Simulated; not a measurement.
CmSb (rocksalt structure)

Computed with an electronic-structure code (plane waves, PAW, 420 eV cutoff): PBE with spin–orbit coupling, two-component spinors, Γ-centred 10×10×10 mesh, 0.05 eV Gaussian smearing. The datasets are the program's generated set soft_2.

```xyz
2
Lattice="0.0000 3.1399 3.1399 3.1399 0.0000 3.1399 3.1399 3.1399 0.0000" Properties=species:S:1:pos:R:3 pbc="T T T"
Cm    3.1399    3.1399    3.1399
Sb    0.0000    0.0000    0.0000
```

The cell was built from a prototype; rock salt is the usual structure of such lanthanide and actinide compounds.

Magnetic state: ferromagnetic, site spin moments Cm 5.85 μB, along [001] (Cartesian), which lowers the symmetry.

The run above is the reference. The same cell was run again with other input settings; several of them aren't fit for production, so the rows show the settings' effect and aren't properties of the material.

```tsv
keys changed	outcome	ΔE (meV/atom)	P (GPa)	gap on the mesh (eV)	cell moment (μB)	largest force component (eV/Å)	SCF iterations	rough core-seconds	new warnings
none (reference)	converged	0.0	0.0	metal	6.66	0.000	–	–	–
scf.convergence.dr2_threshold: 1e-08; basis.ecutwfc: 420 → "800 eV"	converged	-3.1	0.0	metal	6.66	0.000	16	500	–
basis.ecutwfc: 420 → "44.1 Ry"; scf.eigensolver.kind: "davidson"; hamiltonian.hubbard: {"sites": [{"species": "Cm", "l": "f", "u_eff": 5.0}], "double_counting": "fll"}	converged	–	1.1	metal	6.71	0.000	24	700	filled band counts differ across k points
```

ΔE is the energy with the smearing extrapolated to zero. It is left out where the change alters the Hamiltonian or the spin treatment. The varied runs start from atomic densities (corrected by the program's trained start where that serves), with the default search for lower states unless a row changes it, while the reference went on from a saved state, so a magnet may end in another state whatever the setting.

Task: What happens with these changes: hamiltonian.dispersion: "d3bj"; accuracy: "medium"?

Result: outcome converged, P (GPa) -3.9, gap on the mesh (eV) metal, cell moment (μB) 6.66, largest force component (eV/Å) 0.000, SCF iterations 14, rough core-seconds 210.

Task: What happens with these changes: kpoints.mp_grid.grid: [10, 10, 10] → [8, 8, 8]; scf.algorithm: "direct_min"; hamiltonian.hubbard: {"sites": [{"species": "Cm", "l": "f", "u_eff": 4.0}], "double_counting": "amf"}?

Result: outcome converged, P (GPa) -0.1, gap on the mesh (eV) metal, cell moment (μB) 0.04, largest force component (eV/Å) 0.000, SCF iterations 27, rough core-seconds 600, new warnings filled band counts differ across k points; seeded moment not kept.

The pair part of a dispersion correction pulls inward (a three-body part mostly pushes out), and in metals and ionic crystals with large ions it often overbinds.

Of the reference: Without a U the 5f levels of Cm lie too near the Fermi level, so their share of the states there, and what hangs on it, is overstated. Site moments are of spin, integrated over Gaussian weights of 0.5 Å, which gives about a tenth less on f atoms than spheres do. Only parallel moments were tried, so the real magnetic order may be another.

The open shells may stand above their lowest state.

Hardware used for the timed runs behind this: 4 threads of Arm Neoverse V1. The hosts were shared, and the program was a development build.
